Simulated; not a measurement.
# Two inputs for K2PtC6N6

Cell: a structure deposited in the COD, its atoms then relaxed with PBE in this cell.

Space group P-31m (No. 162); a = 7.3928, c = 6.6613 Å, γ = 120.00°.

```csv
site,Wyckoff,site symmetry,x,y,z
K,2d,3.2,0.3333,0.6667,0.5000
Pt,1a,-3.m,0.0000,0.0000,0.0000
C,6k,..m,0.2230,0.2230,0.1740
N,6k,..m,0.3513,0.3513,0.2751
```

One atom of each set is listed.

Reference run. All values are calculated (DFT, PBE, plane waves and PAW, scalar-relativistic, 420 eV cutoff, Γ-centred 5×5×5 k-points, Fermi–Dirac smearing 0.05 eV), not measured.

Problem. The input is changed as follows: `total_charge`: not typed → 10; `scf.max_iter`: not typed → 100. What happens to V_zz (10²¹ V/m²) and η?

Solution. 

| site | V_zz reference | η reference | V_zz changed | η changed |
| --- | --- | --- | --- | --- |
| K | 0.75 | 0.00 | -0.82 | 0.00 |
| Pt | -0.48 | 0.00 | 5.65 | 0.00 |
| C | -3.97 | 0.08 | -3.58 | 0.07 |
| N | -7.23 | 0.00 | -10.00 | 0.13 |

The largest change of V_zz is on Pt, from -0.48 to 5.65. In per cent, |V_zz| changes by -10 on C, +38 on N (all sites that start above 2). V_zz changes sign on K (same axis), Pt (same axis). The changed cell holds a charge of +10 on a uniform background, so it isn't the neutral crystal. At these positions, which the reference run relaxed to, the changed run has forces up to 8.9 eV/Å, so its atoms aren't at their own equilibrium. The gap no longer holds the Fermi energy in the changed run, so its gradients also hang on the k-mesh and the smearing. The changed input holds a charge that the system can't hold, so its numbers aren't properties of the crystal.

On the reference run: Spin–orbit coupling is left out, which by the program's warning shifts gradients at and beside heavy atoms such as Pt by some per cent, and by up to a factor of two. The database entry as given showed forces above 3 eV/Å or a pressure above 30 GPa, though relaxing it moves no atom far.

Of two timed runs behind this (inputs of 15 atoms), the shorter needed 63 s of wall time and the longer 1.7 min, on one thread of Arm Neoverse V1. Launch command: `dft run input.yaml --threads 1 --pin off --max-ram 3072MiB --backend cpu --events-out ev --progress --plain --runs-dir out`. The hosts were shared with other jobs. The program was a development build.
